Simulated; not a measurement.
An elastic tensor (GPa, Voigt order, standard axes) from the unnamed program at the PBEsol level (PAW):

```
 356   157   151   0.0   0.0   0.0
 157   356   151   0.0   0.0   0.0
 151   151   195   0.0   0.0   0.0
 0.0   0.0   0.0  46.5   0.0   0.0
 0.0   0.0   0.0   0.0  46.5   0.0
 0.0   0.0   0.0   0.0   0.0  60.4
```

Problem. Which of these materials gives this?
A. TiAl, L1₀ or tetragonal B2
B. SiO2, P4_32_12 (Si on 4a, O on 8b)
C. TiO2, anatase
D. SiO2, rutile

Solution. C, TiO2, anatase

Space group I4_1/amd (anatase). The cell was relaxed with PBEsol under the symmetry of its start. No spin polarisation was allowed.

Potentials: the earlier of the program's two PAW sets. The files were generated under PBE; for other functionals the program regenerates the frozen cores, and for LDA and PBEsol the local potential too.
